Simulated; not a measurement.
LaAl₂Si₂:
```
LaAl2Si2
1.0
    4.24780     0.00000     0.00000
   -2.12390     3.67870     0.00000
    0.00000     0.00000     6.99372
La Al Si
1 2 2
Direct
  0.00000   0.00000   0.00000
  0.33333   0.66667   0.63704
  0.66667   0.33333   0.36296
  0.33333   0.66667   0.27306
  0.66667   0.33333   0.72694
```

Relaxed with PBE. Special points in fractions of this cell's reciprocal vectors: Γ (0.000, 0.000, 0.000); M (0.500, 0.000, 0.000); K (0.333, 0.333, 0.000); A (0.000, 0.000, 0.500); L (0.500, 0.000, 0.500); H (0.333, 0.333, 0.500).

**Question.** List the band energies nearest the Fermi level at these points for PBE (plane waves, PAW).

**Answer.** In eV from the Fermi level; about four levels below and three above (degenerate sets whole), none deeper than 8.9 eV; points with the same levels are listed once.

```csv
k,below,above
Γ,-0.65 -0.53 -0.53 -0.03,0.28 0.84 0.84
M,-2.77 -2.77 -2.41 -2.11 -1.03,1.30 1.69 1.75
K,-4.64 -2.30 -2.30 -2.09,1.26 1.47 1.47
A,-1.70 -1.70 -1.50 -1.50 -0.41,0.56 0.56 0.59
L,-1.27 -0.95 -0.87 -0.11,1.39 1.79 1.88
H,-4.09 -3.16 -2.33 -2.33,0.59 0.59 1.53
```

Space group P-3m1. The workflow started from a Materials Project entry (that database holds measured and hypothetical structures alike); the Crystallography Open Database copy checked does not list it. Its standing as an ambient phase is unchecked. The cell was relaxed with PBE under the symmetry of its start; its stability against distortions is not shown here. Spin–orbit coupling is left out wherever it is not named.

Potentials: the earlier of the program's two PAW sets.
